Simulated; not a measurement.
P₃N₅ (C2/c) was relaxed and computed twice (plane waves, PAW), once with PBE and once with r²SCAN.

|  | run 1 | run 2 |
|---|---|---|
| cell | a = 8.202 Å, b = 5.905 Å, c = 9.260 Å, α = γ = 90.00°, β = 115.62° | a = 8.1322 Å, b = 5.8626 Å, c = 9.1828 Å, α = 90.00°, β = 115.73°, γ = 90.00° |
| gap (eV) | 3.56 | 4.15 |
| ΔH_f (eV/atom) | -0.25 | -0.41 |

Q: Which run used which functional?

A: Run 1 is PBE, run 2 is r²SCAN.

Standing as an ambient phase not checked: P3N5, C2/c (Pearson symbol mS32). All cells were relaxed under the symmetry of their starts (and spin orders); stability against distortions was not tested throughout.

Potentials: the later of the program's two PAW sets.

The program is a plane-wave DFT code.

Formation energies count from the lowest solids of the elements computed at the same level, not from gases.
